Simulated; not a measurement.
AlAs (zinc blende)

```xyz
2
Lattice="0.0000 2.8383 2.8383 2.8383 0.0000 2.8383 2.8383 2.8383 0.0000" Properties=species:S:1:pos:R:3 pbc="T T T"
As     4.2574     4.2574     4.2574
Al     0.0000     0.0000     0.0000
```

The slice is a {100} plane (indices of the conventional cell) through the point (0.750, 0.750, 0.750) (fractional), spanned by u = [100] and v = [0 1 -1] in vectors of this cell: u (4.01 Å) and v (4.01 Å, at 90° to u). It covers one period; positions are fractions (u, v).

Calculation: r2SCAN (plane waves to 500 eV, PAW, scalar-relativistic). k mesh 10×10×10. Inside the PAW spheres the values are not all-electron values, and peaks at nuclei hang on which shells count as valence. AlAs was relaxed with its symmetry unable to fall. The PAW data are the program's earlier set.

Q: Sketch the density of the highest valence band (whole band, smooth part) on this plane as a map.

A: 
| v \ u | 0.00 | 0.12 | 0.25 | 0.38 | 0.50 | 0.62 | 0.75 | 0.88 |
|---|---|---|---|---|---|---|---|---|
| 0.88 | 0.092 | 0.135 | 0.096 | 0.038 | 0.019 | 0.038 | 0.096 | 0.135 |
| 0.75 | 0.123 | 0.096 | 0.048 | 0.019 | 0.010 | 0.019 | 0.048 | 0.096 |
| 0.62 | 0.050 | 0.038 | 0.019 | 0.007 | 0.004 | 0.007 | 0.019 | 0.038 |
| 0.50 | 0.025 | 0.019 | 0.010 | 0.004 | 0.002 | 0.004 | 0.010 | 0.019 |
| 0.38 | 0.050 | 0.038 | 0.019 | 0.007 | 0.004 | 0.007 | 0.019 | 0.038 |
| 0.25 | 0.123 | 0.096 | 0.048 | 0.019 | 0.010 | 0.019 | 0.048 | 0.096 |
| 0.12 | 0.092 | 0.135 | 0.096 | 0.038 | 0.019 | 0.038 | 0.096 | 0.135 |
| 0.00 | 0.001 | 0.092 | 0.123 | 0.050 | 0.025 | 0.050 | 0.123 | 0.092 |

Values: density of the highest valence band (whole band, smooth part) in e/Å³.
